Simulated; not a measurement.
An unnamed-code run. Input:

Unnamed-code input:
```yaml
crystal:
  lattice:
    - [3.9057586655, 0.0, 0.0]
    - [0.0, 3.9057586655, 0.0]
    - [0.0, 0.0, 3.9057586655]
  atoms:
    - { symbol: Ta, position: [0.0, 0.0, 0.0] }
    - { symbol: Os, position: [0.0, 0.5, 0.5] }
    - { symbol: Os, position: [0.5, 0.0, 0.5] }
    - { symbol: Os, position: [0.5, 0.5, 0.0] }
kpoints:
  mp_grid: { grid: [11, 11, 11] }
hamiltonian:
  xc: r2scan
  pseudopotentials: { kind: paw }
scf:
  occupations: { method: gaussian, width: 0.1 }
relax:
  f_tol: 0.01
  max_steps: 60
  cell: { stress_tol: 0.015 }
output: { eigenvalues: true }
```

Output (shortened):

```
Relaxation: its limit of steps is 60 (relax.max_steps)
Pseudopotentials: kind: paw
Pseudopotential: Ta, paw, valence charge 13
Pseudopotential: Os, paw, valence charge 16
Functional definition: r2SCAN
Crystal: 4 atoms, lattice volume = 59.582 Å³
Basis set: ecut = 500 eV, 1503 PW (Γ), exchange–correlation on 120×120×120 points (64 copies of the dense FFT grid, shifted against one another)
Bands: 37, of which v1, the nominal top of the filled ones, is band 31 counted from 1 (30 counted from 0)
Symmetry: 48 space group operations
Space group: Pm-3m (ITA 221), of the structure as read, at distance tolerance 3.9e-5 Å
k-points: 56 of 1331
PAW frozen core: Ta, regenerated for the run's functional
PAW frozen core: Os, regenerated for the run's functional
Initial wavefunctions: pseudopotential atomic-orbital guess
Eigensolver: davidson
Functional: x = r2scan, c = r2scan; τ floored in thin density (d = 2e-4 eV/Å³)
all-band conjugate gradients solve this SCF's bands
SCF 1 converged in 7 iterations: F = -44137.821756 eV  dr2 = 5.83e-8
relax step   1: F+E_penalty+E_count = -44137.82175624 eV  Δ(F+E_penalty+E_count) = +0.000e0 eV  max|allowed force component| = 0.0 eV/Å  Δτ_max = 0.0000 Å  P = +0.061 GPa  Ω = 59.582 Å³  (7 SCF iters, dr2 threshold 1.00e-7 eV, accepted)
density extrapolation: transplant  |δρ|_rms = 4.627e-2 e/Å³  SAD shift = 7.971e-4 e/Å³
Crystal: 4 atoms, lattice volume = 59.619 Å³
Initial density: handed on by an earlier stage of this run
Initial wavefunctions: those handed on with the density
SCF 2 converged in 4 iterations: F = -44137.821724 eV  dr2 = 1.67e-9
relax step   2: F+E_penalty+E_count = -44137.82172356 eV  Δ(F+E_penalty+E_count) = +3.269e-5 eV  max|allowed force component| = 0.0 eV/Å  Δτ_max = 0.0000 Å  P = -0.158 GPa  Ω = 59.619 Å³  energy of the carried Pulay correction = -2.169e-5 eV  (4 SCF iters, …
density extrapolation: transplant  |δρ|_rms = 4.626e-2 e/Å³  SAD shift = 5.749e-4 e/Å³
Crystal: 4 atoms, lattice volume = 59.592 Å³
SCF 3 converged in 7 iterations: F = -44137.821752 eV  dr2 = 4.91e-13
relax step   3: F+E_penalty+E_count = -44137.82175221 eV  Δ(F+E_penalty+E_count) = +4.039e-6 eV  max|allowed force component| = 0.0 eV/Å  Δτ_max = 0.0000 Å  P = +0.000 GPa  Ω = 59.592 Å³  energy of the carried Pulay correction = -6.043e-6 eV  (7 SCF iters, accepted)
Crystal: 4 atoms, lattice volume = 59.592 Å³
Initial wavefunctions: pseudopotential atomic-orbital guess (no wavefunctions were taken with the density)
SCF 4 converged in 4 iterations: F = -44137.821757 eV  dr2 = 1.94e-13
relax step   4: F+E_penalty+E_count = -44137.82175664 eV  Δ(F+E_penalty+E_count) = -4.433e-6 eV  max|allowed force component| = 0.0 eV/Å  Δτ_max = 0.0000 Å  P = +0.000 GPa  Ω = 59.592 Å³  stress off target by 2.87e-4 GPa  SCF on the basis re-selected at this …
SCF converged after 4 iterations
Stability not checked: this state was not tested for a lower state beside it, because too few of the mixer's solves of this state at the end of the SCF gave a …
Free energy (F): -44137.821757 eV
Harris-Foulkes:  -44137.821757 eV  (|F-HF|=7.28e-12)
Internal energy: -44137.805019 eV  (E = F + TS)
E sigma→0 (E₀):  -44137.813388 eV
Entropy (-TS):   -0.016737 eV (-4.184 meV/atom)
Fermi energy:    23.478280 eV
--- Per-component energies (eV) ---
  E_band       = -384.176337
  E_kinetic    = 2057.464051
  E_local      = -3037.954085  (includes V_loc(G=0)·N_el)
  E_nonlocal   = 10.984816
  E_hartree    = 1227.812360
  E_xc         = -964.023059
  E_vxc        = -1165.757802  (∫ρ·V_xc dr)
  E_paw        = -35540.402924  (= ΣΔE_a)
  E_vpaw       = -771.013231  (= ΣTr[D̂ρ^β])
  E_aug_tail   = -0.000354  (compensation charges beyond the density's cutoff)
  E_vtau       = 66.475529  (kinetic-family band-sum trace: ∫τ·v_τ [+ j·A + Jᵃ·Aᵃ] dr)
  E_ewald      = -7889.774506
  E_core_change = -1.911319  (= ΣΔE_core)
  E_smearing   = -0.016737  (= −TS)
  E_closure    =  0.000000  (closes the sum)
  Σ components = -44137.821757   (vs F -44137.821757, Δ=0.00e0)
--- Forces (eV/Å), atoms counted from 1 ---
  atom   1  Ta     0.00000000     0.00000000     0.00000000
  atom   2  Os     0.00000000     0.00000000     0.00000000
  atom   3  Os     0.00000000     0.00000000     0.00000000
  atom   4  Os     0.00000000     0.00000000     0.00000000
  max |Σ_I F_I| component: 0.0 eV/Å
--- Stress (GPa, compression-positive) ---
        0.000287       0.000000       0.000000
        0.000000       0.000287       0.000000
        0.000000       0.000000       0.000287
  P = ⅓ Tr σ = 0.0003 GPa (0.003 kbar)
  The stress holds the Pulay correction. Without it, at fixed plane waves, as pw.x and ABINIT print it: P = -0.0947 GPa
  The stress includes an estimate of the error left by incomplete SCF convergence (largest component 0.0000 GPa).
--- Band table (eV; the first three rows and the last of 56) ---
  k-point 0: bands = ["-64.3704", "-64.2831", "-64.2831", "-45.9649", "-23.5025", "-23.5025", "-23.5025", "-23.0497", "-23.0497", "-23.0497", "-22.8622", "-22.8622", "-22.8622", "-11.8319", "-11.8319", "-11.8319", "13.2114", "16.6106", "16.6963", "16.6963", …
  k-point 1: bands = ["-64.3688", "-64.2847", "-64.2831", "-45.9649", "-23.4950", "-23.4950", "-23.4902", "-23.0521", "-23.0521", "-23.0507", "-22.8758", "-22.8674", "-22.8674", "-11.8384", "-11.8337", "-11.8337", "13.3453", "16.6921", "16.7754", "16.8072", …
  k-point 2: bands = ["-64.3643", "-64.2892", "-64.2830", "-45.9650", "-23.4738", "-23.4738", "-23.4542", "-23.0600", "-23.0600", "-23.0533", "-22.9153", "-22.8812", "-22.8812", "-11.8558", "-11.8383", "-11.8383", "13.7375", "16.8710", "17.0412", "17.1293", …
  k-point 55: bands = ["-64.3130", "-64.3112", "-64.3112", "-45.9636", "-23.7370", "-23.4025", "-23.4020", "-23.4020", "-22.9368", "-22.9368", "-22.8364", "-22.8364", "-22.8349", "-11.8517", "-11.8486", "-11.8486", "16.4775", "16.5490", "16.5490", "16.8770", …
  band table: 37 of 37 bands, residual norms ≤ 1.0e-3 eV
--- Relaxed structure (3 steps of the walk, 2 accepted, 1 SCFs on fresh bases) ---
  F+E_penalty+E_count = -44137.82175664 eV   max|allowed force component| = 0.0 eV/Å   (the final SCF, on the basis selected at the relaxed cell)
to start a new deck from the relaxed geometry:
  cell:  # Å, volume = 59.5924 Å³
    - [3.9059814141458453, 0.0, 0.0]
    - [0.0, 3.9059814141458453, 0.0]
    - [0.0, 0.0, 3.9059814141458453]
  atoms:
    - { symbol: Ta, position: [1.7051276053281605e-47, -2.1270298980848717e-47, 1.5883380433193823e-47] }
    - { symbol: Os, position: [-1.772864877939479e-46, 0.5, 0.5] }
    - { symbol: Os, position: [0.5, 9.551926520927489e-47, 0.5] }
    - { symbol: Os, position: [0.5, 0.5, 9.342983139716031e-49] }
```

Cost: about 20 core-seconds (a rough figure) on shared cores.

The workflow started from a Materials Project entry (that database holds measured and hypothetical structures alike); the Crystallography Open Database copy checked does not list it. With Ta and Os taken as one species the cell has the higher symmetry Fm-3m, so it may be an ordered model of a mixed-site phase. Its standing as an ambient phase is unchecked. The r²SCAN relaxation kept the symmetry of its start; whether a distortion lowers the energy is not shown. No spin polarisation was allowed. Spin–orbit coupling is left out wherever it is not named.

Potentials: the later of the program's two PAW sets.

The unnamed code is a plane-wave DFT program.
